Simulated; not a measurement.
WO3:
```
WO3
1.0
    5.31618     0.00000     0.00000
    0.00000     5.27500     0.00000
   -0.09616     0.00000     7.73878
W O
4 12
Cartesian
  3.90174   1.41850   5.56013
  1.31828   3.85650   2.17865
  1.27020   4.05600   6.04804
  3.94982   1.21900   1.69074
  2.47489   0.14015   1.76439
  2.74513   5.13485   5.97439
  2.79321   2.77766   2.10500
  2.42681   2.49735   5.63379
  1.33506   3.73551   0.04713
  3.88496   1.53949   7.69165
  3.93304   1.09801   3.82226
  1.28698   4.17699   3.91652
  0.04851   0.13188   5.97315
  5.17151   5.14312   1.76563
  5.12343   2.76938   5.63502
  0.09659   2.50562   2.10376
```

Relaxed with PBEsol.

### Question
Give charges and volumes of the independent atoms from Bader basins, DFT-PBEsol with PAW potentials.

### Answer


```tsv
atom	Bader charge (e)	Bader volume (Å³)
W1	+3.03	9.3
O5	-1.03	14.4
O9	-0.98	14.8
O13	-1.02	14.4
```

Space group P2_1/c. The first step of the workflow began from a Materials Project structure, measured or hypothetical; the Crystallography Open Database files this formula in space group No. 14, but the cells were not matched. Whether it is the stable phase at ambient conditions was not checked. The PBEsol relaxation kept the symmetry of its start; its stability against distortions is not shown here. The run is not spin-polarised. No Hubbard U is applied. Spin–orbit coupling is left out wherever it is not named.

Potentials: the later of the program's two PAW sets.
